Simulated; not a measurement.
# Kick test of a cell of TaTi3

It was reached by relaxing an invented guess, and it needn't be the stable form of this composition.

Method: DFT PBE, scalar-relativistic, plane waves, PAW. Plane waves to 420 eV, a k mesh through Γ of 18×18×6 on the computed 4-atom cell and Gaussian smearing (0.10 eV); no spin polarisation.

The cell below (4 atoms, space group P-6m2 (No. 187)) is relaxed within its symmetry.

```yaml
crystal:
  lattice:
    - [2.92541, 0.00000, 0.00000]
    - [-1.46270, 2.53348, 0.00000]
    - [0.00000, 0.00000, 9.56220]
  atoms:
    - { symbol: Ti, position: [0.00000, 0.00000, 0.50000] }
    - { symbol: Ti, position: [0.66667, 0.33333, 0.25574] }
    - { symbol: Ti, position: [0.66667, 0.33333, 0.74426] }
    - { symbol: Ta, position: [0.00000, 0.00000, 0.00000] }
```

For the test a repeat of it with 8 atoms (edges 2.93, 5.07, 9.56 Å) was strained at random (σ = 1.5 % a component), the atoms were moved at random (σ = 0.10 Å), and all was relaxed again on a coarse 8×4×2 mesh (in the run’s order of axes) with 0.20 eV smearing, with no symmetry imposed.

Spin–orbit coupling, which can matter for Ta, is left out.

Problem. Is the structure stable against such a distortion?

Solution. It doesn't return. The energy falls by 20 meV/atom on that mesh, the volume changes by -0.4 %, and the end has space group Amm2 (No. 38) at a loose tolerance. Relaxed again on a 6×18×18 mesh with 0.10 eV smearing, the new structure lies 22 meV/atom below the first (mesh in the axes of the run's cell; the cell below is made exact in the group named). Space group Amm2 (No. 38), orthorhombic, a = 9.493 Å, b = 2.983 Å, c = 4.981 Å. Ti on a site of symmetry mm2 is surrounded by 12 Ti at 2.87–2.98 Å; around Ti on a site of symmetry m lie 2 Ta at 2.84 Å, 9 Ti at 2.87–2.98 Å, 1 Ta at 3.36 Å and 1 Ta at 3.58 Å; Ta has 4 Ti at 2.84 Å, 6 Ta at 2.90–2.98 Å, 2 Ti at 3.36 Å and 2 Ti at 3.58 Å.

```cif
data_structure
_symmetry_space_group_name_H-M 'P 1'
_symmetry_Int_Tables_number 1
_cell_length_a 9.4931
_cell_length_b 2.9028
_cell_length_c 2.9028
_cell_angle_alpha 61.837
_cell_angle_beta 90.000
_cell_angle_gamma 90.000
_cell_volume 70.52
loop_
_atom_site_label
_atom_site_type_symbol
_atom_site_fract_x
_atom_site_fract_y
_atom_site_fract_z
_atom_site_occupancy
Ti1 Ti 0.50000 0.02160 0.02160 1
Ti2 Ti 0.25427 0.37372 0.37372 1
Ti3 Ti 0.74573 0.37372 0.37372 1
Ta1 Ta 0.00000 0.90390 0.90390 1
```

Wall times, where recorded: PBE single point (8 atoms), 7.9 s; PBE cell relaxation (3 runs, 4 to 8 atoms), 74 s to 3 min each. They ran on one thread of Intel Xeon 6975P-C (Granite Rapids). Launch command: `dft run input.yaml --threads 1 --pin off --max-ram 2560MiB --backend cpu --events-out ev --progress --plain --runs-dir out`. Each time covers all that its run computed. The hosts were shared with other jobs. The program was a development build.
